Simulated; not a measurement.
A starting guess for PbS:

```
CELL_PARAMETERS angstrom
      0.00000     3.17763     3.17763
      3.17763     0.00000     3.17763
      3.17763     3.17763     0.00000
ATOMIC_POSITIONS crystal
  S  0.25000 0.25000 0.25000
  Pb 0.00000 0.00000 0.00000
```

### Question
What pressure does PBE in a plane-wave PAW code find here?

### Answer
6.3 GPa.

### Question
Cell and atoms are relaxed under the start's symmetry. What changes?

### Answer
The volume grows by 14.5 % and the energy changes by -81 meV/atom; space group F-43m. Structure at the end of this first relaxation, on a coarse k-mesh:
```
CELL_PARAMETERS angstrom
      0.00000     3.32387     3.32387
      3.32387     0.00000     3.32387
      3.32387     3.32387     0.00000
ATOMIC_POSITIONS crystal
  S  0.25000 0.25000 0.25000
  Pb 0.00000 0.00000 0.00000
```

The start of the workflow was typed in or built on a structure type; neither database checked (COD, Materials Project) lists it. It is not the phase usual at ambient conditions (space group No. 225). Symmetry was held in the PBE relaxation; its stability against distortions is not shown here. Spin–orbit coupling is left out wherever it is not named.

Potentials: the later of the program's two PAW sets.
